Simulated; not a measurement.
With the unnamed program at the r²SCAN level (PAW), HfO2 in the orthorhombic phase (Pnma; Hf on 4c, O on 4c, O on 4c) relaxes to a = 5.541 Å, b = 3.317 Å, c = 6.468 Å. O on 4c has 4 nearest neighbours from 2.13 Å (tetrahedral). Its formation energy from the elements is -353 kJ/mol of atoms, with no fitted shifts.

The Kohn–Sham gap is 3.98 eV (direct). The valence maximum lies at Γ and the conduction minimum at Γ. The screened hybrid HSE06 puts the gap at 4.98 eV. Gap from r²SCAN with spin–orbit coupling: 3.92 eV. Electrons at the band edge weigh 0.63, 0.73, 3.2 mₑ (principal values). The hole mass is 0.48, 1.4, 3.4 mₑ (principal values).

An equation-of-state fit gives a bulk modulus of 228 GPa. The elastic constants imply a Debye temperature near 463 K. Born charges are Hf +5.04, O -2.54 to -2.50 e. Without the LO–TO term the highest mode at Γ lies at 706 cm⁻¹. Bader charges are Hf +2.71, O -1.37 to -1.34 e.

The workflow started from a Materials Project entry (that database holds measured and hypothetical structures alike); the Crystallography Open Database copy checked does not list it. It is not the phase usual at ambient conditions (space group No. 14, 29). Symmetry was held in the r²SCAN relaxation; of distortions, only those at the zone centre were tested. No spin polarisation was allowed. The references are the lowest solids computed at this level, not always the standard phases (solids in place of the gases). Scalar-relativistic: spin–orbit coupling is off unless named, which matters more the heavier the elements.

Potentials: the later of the program's two PAW sets.
